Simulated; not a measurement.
Starting cell, CaF₂ (fluorite):

```
CELL_PARAMETERS angstrom
      0.00000     2.71023     2.71023
      2.71023     0.00000     2.71023
      2.71023     2.71023     0.00000
ATOMIC_POSITIONS crystal
  Ca 0.00000 0.00000 0.00000
  F  0.75000 0.75000 0.75000
  F  0.25000 0.25000 0.25000
```

The atoms are displaced by Q × the pattern below (from a DFPT mode at Γ, largest move 1; Q in Å), at fixed cell. It is one choice among 3 degenerate patterns.

| atom | x | y | z |
|---|---|---|---|
| Ca1 | 0.000 | 0.000 | 0.948 |
| F2 | 0.000 | 0.000 | -1.000 |
| F3 | 0.000 | 0.000 | -1.000 |

The numbers are results of PBEsol (plane waves to 420 eV, PAW, scalar-relativistic), not measurements. k mesh 9×9×9 (Γ-centred), Fermi-Dirac smearing 0.05 eV. E stands for the smeared free energy. CaF2 was relaxed with its symmetry unable to fall. The relaxation of CaF2 began in Pca2_1 and ended in this group. ΔE is measured from the undisplaced structure.

Successive frames, forces in eV/Å:

```csv
frame,ΔE (meV/cell),F on Ca1,F on F2,F on F3
Q = -0.120 Å,123.5,"(0.000, 0.000, 1.072)","(0.000, 0.000, -0.536)","(0.000, 0.000, -0.536)"
Q = -0.090 Å,69.0,"(0.000, 0.000, 0.794)","(0.000, 0.000, -0.397)","(0.000, 0.000, -0.397)"
Q = -0.060 Å,30.5,"(0.000, 0.000, 0.524)","(0.000, 0.000, -0.262)","(0.000, 0.000, -0.262)"
```

**Question.** What are the energy and the forces in the next frame, Q = -0.030 Å?

**Answer.** ΔE (meV/cell) = 7.6.

```tsv
atom	Fx	Fy	Fz
Ca1	0.000	0.000	0.260
F2	0.000	0.000	-0.130
F3	0.000	0.000	-0.130
```

(For displaced atoms, the force is minus the slope of the energy, and its curvature is a force constant, which sets phonon frequencies.)
